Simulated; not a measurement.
W₂CO₂:
```
CELL_PARAMETERS angstrom
      2.87980     0.00000     0.00000
     -1.43990     2.49398     0.00000
      0.00000     0.00000    37.00000
ATOMIC_POSITIONS crystal
  O  0.00000 0.00000 0.42901
  W  0.66667 0.33333 0.46223
  C  0.00000 0.00000 0.50000
  W  0.33333 0.66667 0.53777
  O  0.00000 0.00000 0.57099
```
Free-standing layer in the xy plane with vacuum along z and no interaction between images.

Relaxed with PBE.

**Question.** All from PBE (plane waves, PAW), unless another level is named. Give the electronic character.

**Answer.** metallic.

**Question.** Next, the gap with spin–orbit coupling?

**Answer.** about 0.21 eV on the mesh and path.

**Question.** What about the work function?

**Answer.** 6.94 eV.

Space group P-3m1 (M2XT2 MXene (hcp sites)-type). The layer was typed in or built on a layer type; whether it exists free-standing was not checked. The PBE relaxation kept the symmetry of its start; whether a distortion lowers the energy is not shown. The run is not spin-polarised. No Hubbard U is applied. Spin–orbit coupling is left out wherever it is not named.

Potentials: the later of the program's two PAW sets.
